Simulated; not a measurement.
The relaxed structure here is a generated cell of KTaO3: the first start was made by a random draw of sites in a space group, and the end was not matched to a known phase here, so it may be hypothetical. Known forms of KTaO3 include space group No. 221.

The end point of a relaxation of KTaO$_{3}$. Space group P6/m (No. 175). Computed with PBE (plane waves to 420 eV, PAW, scalar-relativistic).

```xyz
10
Lattice="5.8353 0.0000 0.0000 -2.9176 5.0535 0.0000 0.0000 0.0000 4.7961" Properties=species:S:1:pos:R:3 pbc="T T T"
K      0.0000     3.3690     2.3981
K      2.9176     1.6845     2.3981
O     -1.4637     3.2649     0.0000
O      0.8220     2.1535     0.0000
O      0.6417     4.6886     0.0000
O      4.3813     1.7886     0.0000
O      2.0957     2.9000     0.0000
O      2.2760     0.3649     0.0000
Ta     0.0000     0.0000     1.1839
Ta     0.0000     0.0000     3.6123
```

| Property | Value |
|---|---|
| Volume per atom | 14.14 Å³ |
| Band gap | zero (metallic) |
| Density of states at the Fermi level | about 0.17 states/eV/atom (0.05 eV Fermi–Dirac broadening, 9×9×10 k-mesh) |
| Shortest distances | O–O 1.48 Å; Ta–Ta 2.37 Å; O–Ta 2.59 Å; K–O 2.81 Å |
| k-mesh | 9×9×10 |

Band energies at high-symmetry points (eV from the Fermi level; labels of this space group; no spin-orbit coupling), from −5 eV up to 2.4 eV:

```
point                                                                                                         energies
-----  ---------------------------------------------------------------------------------------------------------------
Γ                        -4.68 -4.68 -3.90 -3.90 -3.76 -1.92 -1.92 -1.59 -1.59 -1.30 -0.99 -0.99 -0.56 -0.46 1.55 1.55
M                         -5.00 -4.58 -3.91 -3.81 -3.43 -2.44 -2.15 -2.11 -1.43 -1.14 -1.12 -0.66 -0.05 0.04 0.46 0.94
K             -4.92 -4.92 -4.81 -4.69 -4.69 -4.05 -2.79 -2.17 -2.17 -1.86 -1.45 -1.45 -1.20 -0.58 -0.58 0.41 0.61 0.61
A          -4.52 -4.52 -3.72 -3.72 -1.69 -1.69 -1.11 -0.85 -0.85 -0.79 -0.50 -0.23 -0.23 0.84 0.84 1.12 1.22 1.22 1.92
L      -4.89 -4.38 -3.68 -3.45 -2.70 -1.76 -1.38 -1.28 -1.00 -0.70 -0.45 -0.16 0.34 1.08 1.31 1.39 1.56 1.60 1.77 2.20
H      -4.67 -4.52 -4.52 -2.85 -2.44 -1.75 -1.75 -1.13 -0.97 -0.97 -0.32 -0.32 0.57 1.08 1.17 1.17 1.59 1.59 2.31 2.31
```

The relaxed cell holds bonded O–O pairs (1.48 Å). The calculation was run without spin polarisation, so it does not test for magnetism. No Hubbard U is applied.

The run could not lower the symmetry of its start; a shaken copy of this end point relaxes with PBE to P-1 (No. 2), 2.06 eV/atom lower.
